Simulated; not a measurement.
A starting guess for Li2O:

```xyz
3
Lattice="0.0000 2.3050 2.3050 2.3050 0.0000 2.3050 2.3050 2.3050 0.0000" Properties=species:S:1:pos:R:3 pbc="T T T"
O      0.0000     0.0000     0.0000
Li     1.1525     1.1525     1.1525
Li     3.4575     3.4575     3.4575
```

### Question
What pressure does DFT-PBE with PAW potentials find here?

### Answer
0.8 GPa.

### Question
Cell and atoms are relaxed under the start's symmetry. What changes?

### Answer
The volume grows by 1.0 % and the energy changes by 0 meV/atom; space group Fm-3m. Structure at the end of this first relaxation, on a 9×9×9 k-mesh:
```xyz
3
Lattice="0.0000 2.3130 2.3130 2.3130 0.0000 2.3130 2.3130 2.3130 0.0000" Properties=species:S:1:pos:R:3 pbc="T T T"
O      0.0000     0.0000     0.0000
Li     1.1565     1.1565     1.1565
Li     3.4695     3.4695     3.4695
```

The cell was relaxed with PBE under the symmetry of its start.

Potentials: the later of the program's two PAW sets.
